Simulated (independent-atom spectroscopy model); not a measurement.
## X-ray reflectivity of AlAs / Pt / C / CuO / Si

Model calculation of the specular X-ray reflectivity by Parratt recursion with Névot-Croce roughness and Henke factors; no beam divergence or background; θ is the grazing angle of incidence, not 2θ. Photon energy 6930.3 eV; layers from the top.

| layer | density (g/cm³) | thickness (nm) | roughness of its top (nm) |
| --- | --- | --- | --- |
| AlAs | 3.47 | 4.78 | 0.18 |
| Pt | 20.14 | 6.63 | 0.27 |
| C | 2.2 | 4.47 | 0.11 |
| CuO | 5.85 | 27.7 | 0.67 |
| Si | 2.33 | substrate | 0.33 |

| θ (°) | log₁₀ R |
| --- | --- |
| 0.08 | -0.01 |
| 0.11 | -0.01 |
| 0.14 | -0.02 |
| 0.17 | -0.02 |
| 0.2 | -0.02 |
| 0.23 | -0.03 |
| 0.26 | -0.03 |
| 0.29 | -0.04 |
| 0.32 | -0.05 |
| 0.35 | -0.06 |
| 0.38 | -0.08 |
| 0.41 | -0.11 |
| 0.44 | -0.12 |
| 0.47 | -0.15 |
| 0.5 | -0.16 |
| 0.53 | -0.20 |
| 0.56 | -0.25 |
| 0.59 | -0.28 |
| 0.62 | -0.33 |
| 0.65 | -0.42 |
| 0.68 | -0.51 |
| 0.71 | -0.56 |
| 0.74 | -0.64 |
| 0.77 | -0.78 |
| 0.8 | -0.94 |
| 0.83 | -1.04 |
| 0.86 | -1.16 |
| 0.89 | -1.43 |
| 0.92 | -1.80 |
| 0.95 | -1.99 |
| 0.98 | -2.21 |
| 1.01 | -2.86 |
| 1.04 | -2.62 |
| 1.07 | -2.20 |
| 1.1 | -2.17 |
| 1.13 | -2.15 |
| 1.16 | -1.94 |
| 1.19 | -1.82 |
| 1.22 | -1.86 |
| 1.25 | -1.94 |
| 1.28 | -1.90 |
| 1.31 | -1.86 |
| 1.34 | -1.92 |
| 1.37 | -2.08 |
| 1.4 | -2.20 |
| 1.43 | -2.22 |
| 1.46 | -2.28 |
| 1.49 | -2.49 |
| 1.52 | -2.81 |
| 1.55 | -3.01 |
| 1.58 | -3.05 |
| 1.61 | -3.15 |
| 1.64 | -3.43 |
| 1.67 | -3.84 |
| 1.7 | -4.26 |
| 1.73 | -4.16 |
| 1.76 | -3.63 |
| 1.79 | -3.26 |
| 1.82 | -3.09 |
| 1.85 | -3.08 |

The reflectivity stays below one half from 0.62° on. Away from its ends the grid shows 3 minima deeper than 0.02 in log₁₀ R, and log₁₀ R is -3.1 at 1.85°. Above the critical angle this step would barely resolve the fastest fringes.
